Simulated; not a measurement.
Question: Each is relaxed and computed with plane-wave PAW r²SCAN. Which is the only metal?
A. LaOF, R-3m (La on 6c, O on 6c, F on 6c)
B. La2O3, P-3m1 (A-type, hexagonal)
C. KLaGeS4, P2_1 (Pearson symbol mP14)
D. LaGe2Ru2, I4/mmm (La on 2a, Ge on 4e, Ru on 4d)

Answer: D, LaGe2Ru2, I4/mmm (La on 2a, Ge on 4e, Ru on 4d). LaGe2Ru2: metal; KLaGeS4: gap 2.84 eV (indirect); LaOF: gap 4.67 eV; La2O3: gap 4.23 eV (indirect). Standing as an ambient phase not checked: LaGe2Ru2, I4/mmm (La on 2a, Ge on 4e, Ru on 4d); KLaGeS4, P2_1 (Pearson symbol mP14); LaOF, R-3m (La on 6c, O on 6c, F on 6c). All cells were relaxed under the symmetry of their starts (and spin orders); stability against distortions was not tested throughout. Rows with no word on spin ran without spin polarisation. Spin–orbit coupling is left out wherever it is not named.

Potentials: the later of the program's two PAW sets.
